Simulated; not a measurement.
Ta₂NTe₂:
```xyz
5
Lattice="3.4522 0.0000 0.0000 -1.7261 2.9897 0.0000 0.0000 0.0000 39.0000" Properties=species:S:1:pos:R:3 pbc="T T F"
Te     0.0000     1.9931    16.4306
Ta     1.7261     0.9966    18.4593
N      0.0000     0.0000    19.5000
Ta     0.0000     1.9931    20.5407
Te     1.7261     0.9966    22.5694
```
The layer is periodic in x and y and isolated along z.

Relaxed with PBE. Special points in fractions of this cell's reciprocal vectors: Γ (0.000, 0.000, 0.000); M (0.500, 0.000, 0.000); K (0.333, 0.333, 0.000).

Task: List the band energies nearest the Fermi level at these points for the unnamed program at the PBE with spin–orbit coupling level (PAW).

Result: In eV from the Fermi level; about four levels below and three above (degenerate sets whole), none deeper than 8.9 eV; points with the same levels are listed once.

```csv
k,below,above
Γ,-0.75 -0.75 -0.43 -0.43,0.30 0.30 0.34 0.34
M,-1.53 -1.53 -1.37 -1.37,0.71 0.71 1.05 1.05
K,-0.55 -0.55 -0.45 -0.45,1.84 1.84 2.26 2.26
```

Space group P-3m1 (M2XT2 MXene (fcc sites)-type). The layer was typed in or built on a layer type; whether it exists free-standing was not checked. The PBE relaxation kept the symmetry of its start; whether a distortion lowers the energy is not shown. The workflow began spin-polarised and lost its moments.

Potentials: the later of the program's two PAW sets.
